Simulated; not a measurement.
AlIr:
Space group Cmcm (No. 63); a = 2.854 Å, b = 9.612 Å, c = 4.202 Å, α = 90.00°, β = 90.00°, γ = 90.00°

| atom | site | symmetry | x | y | z |
|---|---|---|---|---|---|
| Al | 4c | m2m | 0.0000 | 0.3499 | 0.2500 |
| Ir | 4c | m2m | 0.0000 | 0.0881 | 0.2500 |
(The calculation used a cell of 4 atoms; values per cell refer to that cell.)

Relaxed at zero pressure with PBEsol in a plane-wave PAW code.

Question: The volume is raised by 3 % and shape and atoms relax at that volume. What pressure results, and how do the axes share the change?

Answer: -5.7 GPa; a 1.4 %, b 0.6 %, c 1.0 %; the energy rises by 8 meV/atom.

Question: Give the new structure.

Answer: 
Space group Cmcm (No. 63); a = 2.895 Å, b = 9.668 Å, c = 4.242 Å, α = 90.00°, β = 90.00°, γ = 90.00°

| atom | site | symmetry | x | y | z |
|---|---|---|---|---|---|
| Al | 4c | m2m | 0.0000 | 0.3516 | 0.2500 |
| Ir | 4c | m2m | 0.0000 | 0.0882 | 0.2500 |

The phase is kept; no other phase was compared at this pressure.

The start of the workflow was typed in or built on a structure type; neither database checked (COD, Materials Project) lists it. Its standing as an ambient phase is unchecked. Symmetry was held in the PBEsol relaxation; its stability against distortions is not shown here. The run is not spin-polarised. Axis ratios of metals converge slowly with the k-mesh, so a and c are less sure than the volume. Spin–orbit coupling is left out wherever it is not named.

Potentials: the earlier of the program's two PAW sets. The files were generated under PBE; for other functionals the program regenerates the frozen cores, and for LDA and PBEsol the local potential too.
